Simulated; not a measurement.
La2O3 (space group P-3m1)

```yaml
crystal:
  lattice:
    - [3.90615, 0.00000, 0.00000]
    - [-1.95308, 3.38283, 0.00000]
    - [0.00000, 0.00000, 6.03988]
  atoms:
    - { symbol: La, position: [0.66667, 0.33333, 0.24537] }
    - { symbol: La, position: [0.33333, 0.66667, 0.75463] }
    - { symbol: O, position: [0.33333, 0.66667, 0.35398] }
    - { symbol: O, position: [0.66667, 0.33333, 0.64602] }
    - { symbol: O, position: [0.00000, 0.00000, 0.00000] }
```

The volume is varied about the relaxed value V₀ at fixed cell shape. The atoms relax within the cell's symmetry.

The numbers are results of PBEsol (plane waves to 420 eV, PAW, scalar-relativistic), not measurements. k mesh 8×8×5 (Γ-centred), Fermi-Dirac smearing 0.05 eV. The energy includes the smearing's −TS. Compression counts positive. With the shape held, the modulus is that of even scaling; a crystal free to change shape is softer. La2O3 is run without spin polarisation. La2O3 was relaxed with its symmetry unable to fall. The relaxation of La2O3 began in C2/m and ended in this group. The zero of ΔE is the relaxed starting cell.

| V (Å³/atom) | ΔE (meV/atom) |
|---|---|
| 14.366 | 78.4 |
| 14.632 | 52.7 |
| 14.898 | 32.7 |
| 15.164 | 17.8 |
| 15.430 | 7.7 |
| 15.696 | 1.9 |
| 15.962 | 0.0 |
| 16.228 | 1.8 |
| 16.494 | 6.8 |
| 16.760 | 14.8 |
| 17.026 | 25.6 |
| 17.292 | withheld |
| 17.558 | 54.4 |

Task: Fit a third-order Birch-Murnaghan form (E₀, V₀, B₀, B₀′ free) to the given rows and predict ΔE at V = 17.292.

Result: Least squares on the 12 given rows: ΔE = E₀ + (9V₀B₀/16)·y²·[2 + (B₀′ − 4)y], y = (V₀/V)^(2/3) − 1, with V₀ = 15.963 Å³/atom, B₀ = 129.9 GPa (160.2 GPa = 1 eV/Å³; the term in eV is multiplied by 1000), B₀′ = 4.44, E₀ = 0.04 meV/atom; root-mean-square residual 0.03 meV/atom. At 17.292 the fit gives 38.8 meV/atom; the calculation gives 38.8 meV/atom, the same to the digits shown. For the pressure the fit gives -8.7 GPa against the computed -8.7 GPa.

(Under strain, the slope of the energy per volume gives the stress and its curvature an elastic modulus.)
